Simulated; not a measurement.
One crystal and one scan (energy against volume) at two levels, PBE (plane waves to 420 eV, PAW, scalar-relativistic) and r2SCAN (plane waves to 500 eV, PAW, scalar-relativistic), each from its own relaxed cell and on its own mesh. The cell shown is that of PBE.

LaReN3 (space group R-3c)

```
LaReN3
1.0
    2.80241     1.61797     4.55318
   -2.80241     1.61797     4.55318
    0.00000    -3.23594     4.55318
La Re N
2 2 6
Direct
  0.75000   0.75000   0.75000
  0.25000   0.25000   0.25000
  0.00000   0.00000   0.00000
  0.50000   0.50000   0.50000
  0.25000   0.78433   0.71567
  0.75000   0.21567   0.28433
  0.71567   0.25000   0.78433
  0.28433   0.75000   0.21567
  0.78433   0.71567   0.25000
  0.21567   0.28433   0.75000
```

E(V) scan at fixed shape, V₀ the volume above. The atoms relax within the cell's symmetry.

The energy includes the smearing's −TS. LaReN3 is run without spin polarisation. LaReN3 was relaxed with its symmetry unable to fall. Spin-orbit coupling is left out, though Re is heavy. This structure of LaReN3 comes from the Materials Project and wasn't matched to a measured cell, so whether it has been observed is unchecked. With the shape held, the modulus is that of even scaling; a crystal free to change shape is softer. Percentages come from the unrounded values. Both scans cover V/V₀ from 0.940 to 1.060.

Results of PBE:

- Lattice constant a (Å): 5.605
- Lattice constant c (Å): 13.66
- Relaxed volume (Å³/atom): 12.39
- Pressure at the smallest volume (GPa): 17.8
- Energy cost of the largest compression (meV/atom): 39
- Bulk modulus at fixed cell shape B₀ (third-order Birch-Murnaghan fit) (GPa): 251.6
- Pressure for 5 % compression (fit) (GPa): 14.5

**Question.** What does r2SCAN give for the same quantities?

**Answer.** 
```csv
quantity,r2SCAN,PBE − r2SCAN
Lattice constant a (Å),5.581,+0.024 (+0.4 %)
Lattice constant c (Å),13.61,+0.05 (+0.3 %)
Relaxed volume (Å³/atom),12.24,+0.15 (+1.2 %)
Pressure at the smallest volume (GPa),19.1,-1.3 (-7 %)
Energy cost of the largest compression (meV/atom),42,-3 (-6 %)
Bulk modulus at fixed cell shape B₀ (third-order Birch-Murnaghan fit) (GPa),270.3,-18.7 (-6.9 %)
Pressure for 5 % compression (fit) (GPa),15.5,-1.0 (-7 %)
```

PBE gives the higher value for: lattice constant a; lattice constant c; relaxed volume. PBE gives the lower value for: pressure at the smallest volume; energy cost of the largest compression; bulk modulus at fixed cell shape B₀; pressure for 5 % compression. Neither level is exact: the differences show how much the result hangs on the functional.

(Under strain, the slope of the energy per volume gives the stress and its curvature an elastic modulus.)
